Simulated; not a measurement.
## P3Ir and its competing phases

These are results of an electronic-structure code, DFT PBE, scalar-relativistic, plane waves, PAW, not measurements. All cells share a 420 eV cutoff and Γ-centred k meshes spaced at most about 0.3 Å⁻¹ (about 0.25 or finer for metals, 2π included). No spin polarisation.

Energies over the elements count from the elements' standard structures at the same level, with no fitted energy shifts. The references include black phosphorus.

Temperature and zero-point effects are left out. Spin–orbit coupling, which can matter for Ir, is left out. The reference form of P is held partly by dispersion forces, which this level lacks.

The competitors are the elements and 3 reference phases of this chemical system (from databases or known types: P2Ir, P3Ir, PIr2), relaxed at the same level; other known phases may be missing.

The candidate was reached from: random cell.

```cif
data_structure
_symmetry_space_group_name_H-M 'Im-3m'
_symmetry_Int_Tables_number 229
_cell_length_a 4.8785
_cell_length_b 4.8785
_cell_length_c 4.8785
_cell_angle_alpha 90.000
_cell_angle_beta 90.000
_cell_angle_gamma 90.000
_cell_volume 116.11
loop_
_atom_site_label
_atom_site_type_symbol
_atom_site_symmetry_multiplicity
_atom_site_Wyckoff_symbol
_atom_site_fract_x
_atom_site_fract_y
_atom_site_fract_z
_atom_site_occupancy
P1 P 6 b 0.50000 0.00000 0.00000 1
Ir1 Ir 2 a 0.00000 0.00000 0.00000 1
```

Q: Where does it stand against these competitors?

A: Not the lowest form: another structure of the same formula lies lower. Its formation energy is -0.063 eV/atom. The lowest competing phase at this composition is this:

```
phase     space group             source  share of atoms  ΔE_f (eV/atom)
 P3Ir  Im-3 (No. 204)  Materials Project          1.0000          -0.681
```

The candidate lies 0.62 eV/atom above this phase. The candidate matches no cell in the subsets of the Crystallography Open Database and the Materials Project at hand. The margin is far too high for a likely synthesis. It holds P–P bonds in all directions (shortest 2.44 Å).
